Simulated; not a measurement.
## BiPd, first-principles data

BiPd:
```
CELL_PARAMETERS angstrom
      4.25868     0.00000     0.00000
     -2.12934     3.68812     0.00000
      0.00000     0.00000     5.76368
ATOMIC_POSITIONS crystal
  Bi 0.33333 0.66667 0.25000
  Bi 0.66667 0.33333 0.75000
  Pd 0.00000 0.00000 0.00000
  Pd 0.00000 0.00000 0.50000
```

Space group P6_3/mmc (No. 194), NiAs type; conventional cell a = b = 4.2587 Å, c = 5.7637 Å, α = β = 90.00°, γ = 120.00°.

Method: r²SCAN (plane waves, PAW). Structure relaxed to zero pressure with the same functional. Other levels are named where they apply.

**Cell and energy**

```yaml
volume_per_atom: 22.63 Å³
density: 11.57 g/cm³
Formation energy from the elements (no fitted shifts): -29 kJ/mol of atoms
```

**Electronic structure**

```yaml
electronic_character: metallic (no gap)
Density of states at the Fermi level: 0.43 states/eV per atom (mean over ±0.08 eV)
Gap with spin–orbit coupling: none (metallic)
```

**Mechanics**

```yaml
Bulk modulus (Birch–Murnaghan fit): 100 GPa
Pressure derivative B′: 5.1
```

**Charges**

```yaml
bader_charges: Bi +0.43, Pd -0.43 e
```

The workflow started from an entry of the Crystallography Open Database (COD), which files this formula under 2 space groups. Whether it is the stable phase at ambient conditions was not checked. The r²SCAN relaxation kept the symmetry of its start; whether a distortion lowers the energy is not shown. The run is not spin-polarised. Axis ratios of metals converge slowly with the k-mesh, so a and c are less sure than the volume. The references are the lowest solids computed at this level, not always the standard phases. Scalar-relativistic: spin–orbit coupling is off unless named, which matters more the heavier the elements.

Potentials: the later of the program's two PAW sets.
